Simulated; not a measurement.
**Property card for TeMo**

TeMo:
Space group Fm-3m (No. 225); a = 5.566 Å, b = 5.566 Å, c = 5.566 Å, α = 90.00°, β = 90.00°, γ = 90.00°

```
atom  site  symmetry       x       y       z
----  ----  --------  ------  ------  ------
Mo      4a      m-3m  0.0000  0.0000  0.0000
Te      4b      m-3m  0.5000  0.5000  0.5000
```
(The calculation used a cell of 2 atoms; values per cell refer to that cell.)

Space group Fm-3m (No. 225), rock salt; conventional cell a = 5.5658 Å, b = 5.5658 Å, c = 5.5658 Å, α = 90.00°, β = 90.00°, γ = 90.00°.

Method: the unnamed program at the PBE level (PAW). Structure relaxed to zero pressure with the same functional. Other levels are named where they apply.

**Cell and energy**

```json
{
  "volume_per_atom": "21.55 Å³",
  "density": "8.61 g/cm³",
  "Formation energy from the elements (no fitted shifts)": "906 meV/atom"
}
```

**Electronic structure**

```json
{
 "electronic_character": "metallic (no gap)",
 "Density of states at the Fermi level": "1.4 states/eV per atom (mean over ±0.08 eV)",
 "Gap with spin–orbit coupling": "none (metallic)"
}
```

**Mechanics**

```json
{
  "Bulk modulus (Birch–Murnaghan fit)": "113 GPa",
  "Pressure derivative B′": "4.8"
}
```

The start of the workflow was typed in or built on a structure type; neither database checked (COD, Materials Project) lists it. Its standing as an ambient phase is unchecked. The PBE relaxation kept the symmetry of its start; its stability against distortions is not shown here. No spin polarisation was allowed. Its formation energy is positive at this level, so the cell may be metastable or incomplete. The references are the lowest solids computed at this level, not always the standard phases. Spin–orbit coupling is left out wherever it is not named.

Potentials: the later of the program's two PAW sets.
